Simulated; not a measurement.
Data:

SrTe:
```
SrTe
1.0
    0.00000     3.35931     3.35931
    3.35931     0.00000     3.35931
    3.35931     3.35931     0.00000
Sr Te
1 1
Cartesian
  0.00000   0.00000   0.00000
  3.35931   3.35931   3.35931
```

This is the PBE-relaxed structure.

**Question.** All from the unnamed program at the PBE level (PAW), unless another level is named. Give the smallest direct gap on the standard path.

**Answer.** 2.50 eV.

**Question.** Predict the hole effective mass, band 3 of 3 at the edge.

**Answer.** 0.16 along [100], 0.17 along [110], 0.18 along [111] (mₑ).

**Question.** And the electron effective mass with spin–orbit coupling?

**Answer.** 0.26, 0.26, 1.3 mₑ (principal values).

**Question.** And the band gap?

**Answer.** 1.78 eV (indirect).

**Question.** Predict the weight of the conduction-edge state by species (Voronoi cells).

**Answer.** Sr 62 %, Te 38 %.

Space group Fm-3m (rock salt). The PBE relaxation kept the symmetry of its start. Scalar-relativistic: spin–orbit coupling is off unless named, which matters more the heavier the elements.

Potentials: the later of the program's two PAW sets.
